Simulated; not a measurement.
W2C (space group Pbcn)

```
CELL_PARAMETERS angstrom
      4.71013     0.00000     0.00000
      0.00000     6.04508     0.00000
      0.00000     0.00000     5.18352
ATOMIC_POSITIONS crystal
  W  0.24427 0.12330 0.08090
  W  0.75573 0.87670 0.91910
  W  0.25573 0.37670 0.58090
  W  0.74427 0.62330 0.41910
  W  0.74427 0.37670 0.91910
  W  0.25573 0.62330 0.08090
  W  0.75573 0.12330 0.41910
  W  0.24427 0.87670 0.58090
  C  0.50000 0.12167 0.75000
  C  0.50000 0.87833 0.25000
  C  0.00000 0.37833 0.25000
  C  0.00000 0.62167 0.75000
```

The slice is a (010) plane (indices of the conventional cell) through the point (0.500, 0.122, 0.750) (fractional), spanned by u = [100] and v = [001] in vectors of this cell: u (4.71 Å) and v (5.18 Å, at 90° to u). It covers one period; positions are fractions (u, v).

These are PBEsol (plane waves to 420 eV, PAW, scalar-relativistic) values and carry that method's errors. k mesh 8×6×7. Near the nuclei the fields are pseudised (PAW); where an atom keeps semicore shells as valence, they peak there. Spin-orbit coupling is left out, though W is heavy. This structure of W2C comes from the Materials Project and wasn't matched to a measured cell, so whether it has been observed is unchecked. W2C is run without spin polarisation. W2C was relaxed with its symmetry unable to fall.

Q: What is the ELF at the density minimum of the shortest W–C line in this plane (2.10 Å)?

A: 0.3.

Q: What is the valence density on the shortest W–C line in this plane (2.10 Å), at its minimum between the atoms?

A: 0.76 e/Å³.

Q: Predict the map of the electron localisation function (ELF) on the slice.

A: 
| v \ u | 0.00 | 0.10 | 0.21 | 0.31 | 0.41 | 0.52 | 0.62 | 0.72 | 0.83 | 0.93 |
|---|---|---|---|---|---|---|---|---|---|---|
| 0.88 | 0.76 | 0.64 | 0.23 | 0.17 | 0.21 | 0.38 | 0.37 | 0.33 | 0.53 | 0.75 |
| 0.75 | 0.25 | 0.44 | 0.68 | 0.69 | 0.44 | 0.32 | 0.52 | 0.39 | 0.29 | 0.33 |
| 0.62 | 0.20 | 0.58 | x | x | 0.55 | 0.25 | 0.42 | 0.37 | 0.34 | 0.32 |
| 0.50 | 0.35 | 0.21 | 0.36 | 0.34 | 0.20 | 0.31 | 0.20 | 0.39 | 0.29 | 0.25 |
| 0.38 | 0.20 | 0.34 | 0.35 | 0.39 | 0.41 | 0.20 | 0.71 | x | 0.65 | 0.33 |
| 0.25 | 0.25 | 0.32 | 0.31 | 0.45 | 0.51 | 0.23 | 0.64 | 0.63 | 0.71 | 0.25 |
| 0.12 | 0.76 | 0.72 | 0.43 | 0.33 | 0.39 | 0.33 | 0.18 | 0.18 | 0.32 | 0.73 |
| 0.00 | x | 0.63 | 0.62 | 0.30 | 0.25 | 0.26 | 0.25 | 0.37 | 0.72 | x |

Values: electron localisation function (ELF). Points within 0.4 Å of a nucleus are blanked (x), as the pseudised field means little there.
